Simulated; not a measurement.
In DFT-LDA with PAW potentials, B2O3 in the trigonal phase (P3_121; B on 6c, O on 6c, O on 3a) relaxes to a = 4.289 Å, c = 8.052 Å. B has 3 nearest neighbours from 1.36 Å (trigonal planar); O on 6c has 2 nearest neighbours from 1.37 Å (bent); O on 3a has 2 nearest neighbours from 1.36 Å (bent). Its formation energy from the elements is -2.50 eV/atom, with no fitted shifts.

It is gapped at this level: 6.37 eV (indirect). Electrons at the band edge weigh 1.3, 1.5, 1.5 mₑ (principal values).

The bulk modulus is 49.5 GPa. The relaxed-ion elastic constants in GPa are C11 = 185, C12 = 46.8, C13 = 11.0, C14 = -14.8, C33 = 76.2, C44 = 57.1. The elastic constants imply a Debye temperature near 743 K. Perturbation theory gives ε∞ = 3.01 (xx = yy), 2.94 (zz). Letting the ions move raises it to ε0 = 6.09 (xx = yy), 6.49 (zz). Born charges are B +2.52, O -1.69 to -1.66 e. The phonon dispersion is stable (no imaginary branch). Without the LO–TO term the highest mode at Γ lies at 1473 cm^-1.

The first step of the workflow began from a Materials Project structure, measured or hypothetical; the Crystallography Open Database files this formula in space group No. 152, but the cells were not matched. Its standing as an ambient phase is unchecked. The LDA relaxation kept the symmetry of its start. The references are the lowest solids computed at this level, not always the standard phases (solids in place of the gases).

Potentials: the later of the program's two PAW sets.
